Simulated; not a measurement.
Given:

YN:
```cif
data_NY
_chemical_formula_sum 'N1 Y1'
_space_group_name_H-M_alt 'P 1'
_space_group_IT_number 1
_cell_length_a 3.46907
_cell_length_b 3.46907
_cell_length_c 3.46907
_cell_angle_alpha 60.000
_cell_angle_beta 60.000
_cell_angle_gamma 60.000
loop_
_space_group_symop_operation_xyz
  'x, y, z'
loop_
_atom_site_label
_atom_site_type_symbol
_atom_site_fract_x
_atom_site_fract_y
_atom_site_fract_z
_atom_site_occupancy
N1 N 0.00000 0.00000 0.00000 1
Y1 Y 0.50000 0.50000 0.50000 1
```

This is the PBE-relaxed structure.

Task: All from the unnamed program at the PBE level (PAW), unless another level is named. Predict the HSE06 gap on the PBE cell.

Result: 1.11 eV.

Task: Next, the hole effective mass, band 1 of 3 at the edge?

Result: 1.0 along [100], 1.0 along [110], 0.49 along [111] (mₑ).

Task: Predict the hole effective mass with spin–orbit coupling, band 2 of 2 at the edge.

Result: 0.23 along [100], 0.27 along [110], 0.30 along [111] (mₑ).

Task: And the formation energy from the elements (no fitted shifts)?

Result: -1.69 eV/atom.

Task: What about the weight of the conduction-edge state by species (Voronoi cells)?

Result: Y 67 %, N 33 %.

Space group Fm-3m (rock salt). The PBE relaxation kept the symmetry of its start. No spin polarisation was allowed. The references are the lowest solids computed at this level, not always the standard phases (solids in place of the gases). Spin–orbit coupling is left out wherever it is not named.

Potentials: the later of the program's two PAW sets.
